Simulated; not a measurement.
TaGe$_{2}$:
```
CELL_PARAMETERS angstrom
      4.60869     0.00000     0.00000
     -2.30435     3.99125     0.00000
      0.00000     0.00000     2.69166
ATOMIC_POSITIONS crystal
  Ta 0.00000 0.00000 0.00000
  Ge 0.33333 0.66667 0.50000
  Ge 0.66667 0.33333 0.50000
```

Relaxed with PBEsol. Special points in fractions of this cell's reciprocal vectors: Γ (0.000, 0.000, 0.000); M (0.500, 0.000, 0.000); K (0.333, 0.333, 0.000); A (0.000, 0.000, 0.500); L (0.500, 0.000, 0.500); H (0.333, 0.333, 0.500).

Q: List the band energies nearest the Fermi level at these points for plane-wave PAW PBEsol.

A: In eV from the Fermi level; about four levels below and three above (degenerate sets whole), none deeper than 8.9 eV; points with the same levels are listed once.

```
k                          below                above
-  -----------------------------  -------------------
Γ  -5.56 -5.56 -3.62 -0.79 -0.79       3.45 3.45 3.90
M        -5.54 -5.20 -2.21 -1.47       2.14 2.74 2.90
K        -7.75 -2.87 -1.89 -1.89       3.01 3.01 3.09
A        -1.09 -1.09 -0.48 -0.48       5.55 6.94 6.94
L        -6.46 -5.07 -4.80 -4.72       0.13 0.25 0.62
H        -3.15 -0.91 -0.59 -0.59  1.61 1.61 5.60 5.60
```

Space group P6/mmm. The cell is a constructed one: a structure type filled with these elements; neither database checked (COD, Materials Project) lists it. COD files the formula under space group No. 180, so this cell is another polymorph or a model. Whether it is the stable phase at ambient conditions was not checked. The cell was relaxed with PBEsol under the symmetry of its start. At this level the phase is dynamically unstable (imaginary phonons). The run is not spin-polarised. Spin–orbit coupling is left out wherever it is not named.

Potentials: the earlier of the program's two PAW sets. The files were generated under PBE; for other functionals the program regenerates the frozen cores, and for LDA and PBEsol the local potential too.
